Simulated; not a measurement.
ZrGeN$_{4}$Si:
```
CELL_PARAMETERS angstrom
      3.11605     0.00000     0.00000
     -1.55802     2.69858     0.00000
      0.00000     0.00000    41.00000
ATOMIC_POSITIONS crystal
  N  0.66667 0.33333 0.41324
  Si 0.00000 0.00000 0.42454
  N  0.00000 0.00000 0.46732
  Zr 0.33333 0.66667 0.49710
  N  0.66667 0.33333 0.52656
  Ge 0.66667 0.33333 0.57223
  N  0.00000 0.00000 0.58676
```
The layer is periodic in x and y and isolated along z.

Relaxed with PBE.

Q: All from the unnamed program at the PBE level (PAW), unless another level is named. Give the electron effective mass, in the valley at M = (0, 1/2, 0) in fractional coordinates.

A: 0.23 along x, 1.4 along y (mₑ).

Q: Predict the ionisation potential (Kohn–Sham).

A: 6.40 from the upper, 6.44 eV from the lower vacuum level.

Q: Give the hole effective mass, in the valley at Γ.

A: band 1: 1.0 mₑ; band 2: 0.32 mₑ.

Space group P3m1 (Janus MA2Z4-type). The layer was typed in or built on a layer type; whether it exists free-standing was not checked. The PBE relaxation kept the symmetry of its start; whether a distortion lowers the energy is not shown. The run is not spin-polarised. Scalar-relativistic: spin–orbit coupling is off unless named, which matters more the heavier the elements.

Potentials: the later of the program's two PAW sets.

Edges and masses are those of Kohn–Sham bands, whose gap is no quasiparticle gap.
